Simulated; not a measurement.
Given:

ZrCl$_{2}$:
```xyz
3
Lattice="1.7025 0.9829 6.7411 -1.7025 0.9829 6.7411 0.0000 -1.9658 6.7411" Properties=species:S:1:pos:R:3 pbc="T T T"
Zr     0.0000     0.0000    20.2217
Cl     0.0000     0.0000    11.7694
Cl     0.0000     0.0000    15.1918
```

This is the r²SCAN-relaxed structure. Cartesian axes are those of the cell as given.

Question: All from plane-wave PAW r²SCAN, unless another level is named. Estimate the formation energy from the elements (no fitted shifts).

Answer: -1.89 eV/atom.

Question: Give the smallest direct gap on the standard path.

Answer: 1.59 eV.

Question: Predict the band gap.

Answer: 1.04 eV (indirect).

Question: Next, the valence-band maximum?

Answer: off the standard path, at k = (-0.255, 0.081, 0.414).

Space group R3m. The workflow started from a Materials Project entry (that database holds measured and hypothetical structures alike); the Crystallography Open Database files this formula in space group No. 160, but the cells were not matched. Whether it is the stable phase at ambient conditions was not checked. The r²SCAN relaxation kept the symmetry of its start; whether a distortion lowers the energy is not shown. The run is not spin-polarised. A crystal of weakly bound layers computed without a dispersion correction: the cell and the soft elastic constants depend strongly on that. The references are the lowest solids computed at this level, not always the standard phases (solids in place of the gases). Scalar-relativistic: spin–orbit coupling is off unless named, which matters more the heavier the elements.

Potentials: the later of the program's two PAW sets.
